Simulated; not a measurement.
# Y$_{3}$Mg: what symmetry allows forces and stress to be

```xyz
4
Lattice="3.5364 0.0000 0.0000 -1.7682 3.0626 0.0000 0.0000 0.0000 11.4713" Properties=species:S:1:pos:R:3 pbc="T T T"
Y     0.0000    0.0000    5.7356
Y     0.0000    2.0418    2.8558
Y     0.0000    2.2668    8.6155
Mg    0.0000    0.0000    0.0000
```

Computed with an electronic-structure code, DFT PBEsol, scalar-relativistic, plane waves, PAW.

Cutoff 420 eV; k points 12×12×4 on the computed 4-atom cell (Γ-centred); Gaussian smearing, width 0.10 eV; no spin polarisation.

This distorted cell has space group Cm, with 2 operations.

Task: Without a calculation: in which directions can each atom feel a force?

Result: A force must be left unchanged by every operation that keeps its atom in place, so it lies in the space that those operations leave fixed. Atoms that the group maps onto each other feel forces of one size.
| atom | site symmetry | operations at the site | equivalent to atom | allowed force (Cartesian) |
| --- | --- | --- | --- | --- |
| Y1 | m | 2 | 1 | in the plane normal to (1.00, 0.00, 0.00) |
| Y2 | m | 2 | 2 | in the plane normal to (1.00, 0.00, 0.00) |
| Y3 | m | 2 | 3 | in the plane normal to (1.00, 0.00, 0.00) |
| Mg4 | m | 2 | 4 | in the plane normal to (1.00, 0.00, 0.00) |

That leaves 8 independent force components of 12, tied by 2 conditions that the forces sum to zero, so 6 remain. A relaxation in this cell that keeps the symmetry moves the atoms in these directions alone.

Task: And the stress tensor?

Result: It must be invariant under the point group, which leaves 4 independent components: xz, xy vanish.

Task: Do the computed values obey this?

Result: Yes. Forces (eV/Å):
```
Y1   0.000  0.127 -0.022
Y2   0.000 -0.019  0.003
Y3   0.000 -0.161  0.004
Mg4  0.000  0.052  0.014
```

Stress (GPa, compression positive, xx yy zz yz xz xy): -1.16 -2.10 -1.99 -0.31 0.00 0.00. The program imposes the same operations on density, forces and stress, so this confirms the analysis and is no independent test of the calculation.

Timing: the PBEsol single point behind this (4 atoms in its input) took 88 s of wall time on one thread (processor not recorded). The command was `dft run input.yaml --threads 1 --pin off --max-ram 1331MiB --backend cpu --events-out ev --progress --plain --runs-dir out`. The program was a development build.
